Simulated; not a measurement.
Te2Rh in space group P-3m1 (No. 164; Te on 2d, Rh on 1a), plane-wave PAW PBE, all energies at zero smearing, with the estimated change up to a 700 eV cutoff added, with one set of potentials and settings (totals compare only within such a set). Cell of 3 atoms (2 Te, 1 Rh): -20363.951 eV.

| element | reference phase | E (eV/atom) |
|---|---|---|
| Te | P3_221, 3 atoms in the cell | -6979.9590 |
| Rh | Fm-3m, 1 atoms in the cell | -6402.8911 |

Formation energy per atom, worked out: (-20363.951 − 2×(-6979.9590) − 1×(-6402.8911))/3 = -0.381 eV/atom (-37 kJ per mol of atoms), at 0 K, without zero-point energy or fitted corrections.

The first step of the workflow began from a Materials Project structure, measured or hypothetical; the Crystallography Open Database files this formula in space group No. 164, but the cells were not matched. Its standing as an ambient phase is unchecked. Symmetry was held in the PBE relaxation; its stability against distortions is not shown here. The run is not spin-polarised. A crystal of weakly bound layers computed without a dispersion correction: the cell and the soft elastic constants depend strongly on that. The references are the lowest solids computed at this level, not always the standard phases. Scalar-relativistic: spin–orbit coupling is off unless named, which matters more the heavier the elements.

Potentials: the later of the program's two PAW sets.
